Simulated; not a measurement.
## How far is this Tl₂Te from the hull?

All numbers below come from DFT PBE, scalar-relativistic, plane waves, PAW. Settings: cutoff 420 eV, Γ-centred meshes spaced at most about 0.3 Å⁻¹, and about 0.25 Å⁻¹ or finer for metals (2π included), Gaussian smearing. No spin polarisation.

Energies over the elements count from the elements' standard structures at the same level, with no fitted energy shifts.

These are static total energies at zero pressure. Spin–orbit coupling, which can matter for Te and Tl, is left out. The reference form of Te is held partly by dispersion forces, which this level lacks.

The competitors are the elements and 4 reference phases of this chemical system (from databases or known types: Tl2Te, Tl2Te3, Tl5Te3, TlTe), relaxed at the same level; other known phases may be missing.

The candidate was reached from: In2Bi type (P-6m2).

```
Tl Te
1.0
     5.87252    0.00000    0.00000
    -2.93626    5.08575    0.00000
     0.00000    0.00000    3.28923
Tl Te
2 1
Direct
  0.00000 0.00000 0.50000
  0.33333 0.66667 0.00000
  0.66667 0.33333 0.50000
```

Q: Is it stable, and against what?

A: Not the lowest form: another structure of the same formula lies lower. Its formation energy is -0.117 eV/atom. The lowest competing phase at this composition is this:

| phase | space group | source | share of atoms | ΔE_f (eV/atom) |
| --- | --- | --- | --- | --- |
| Tl2Te | C2/c (No. 15) | Materials Project | 1.0000 | -0.300 |

The candidate lies 183 meV/atom above this phase. The candidate matches no cell in the subsets of the Crystallography Open Database and the Materials Project at hand. It is metastable at best. Whether it is a true minimum wasn't tested by phonons.
